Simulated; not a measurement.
Consider the following.

hypothetical Mo (simple cubic)

```
Mo
1.0
    2.59884     0.00000     0.00000
    0.00000     2.59884     0.00000
    0.00000     0.00000     2.59884
Mo
1
Direct
  0.00000   0.00000   0.00000
```

Equation-of-state scan: isotropic scaling of the cell above, V₀ being its volume. Symmetry pins the atoms to their sites.

All values below come from PBE (plane waves to 420 eV, PAW, scalar-relativistic). k mesh 18×18×18 (Γ-centred), Fermi-Dirac smearing 0.05 eV. The energy includes the smearing's −TS. Stress and pressure are positive under compression. Mo is run without spin polarisation. Mo was placed on the given prototype; in this space group it isn't among the measured cells at hand, so it is a hypothetical phase, unless it forms under other conditions; the measured ambient cells at hand have space group No. 229. Mo was relaxed with its symmetry unable to fall. ΔE is measured from the relaxed starting cell.

The scan covers V/V₀ from 0.900 to 1.100 in 9 points.

Question: What is ΔE at V/V₀ = 0.900?

Answer: 125 meV/atom.

Question: What is ΔE at V/V₀ = 1.100?

Answer: 88 meV/atom.

Question: What pressure does the cell carry at V/V₀ = 0.900?

Answer: 25.0 GPa.

(Under strain, the slope of the energy per volume gives the stress and its curvature an elastic modulus.)
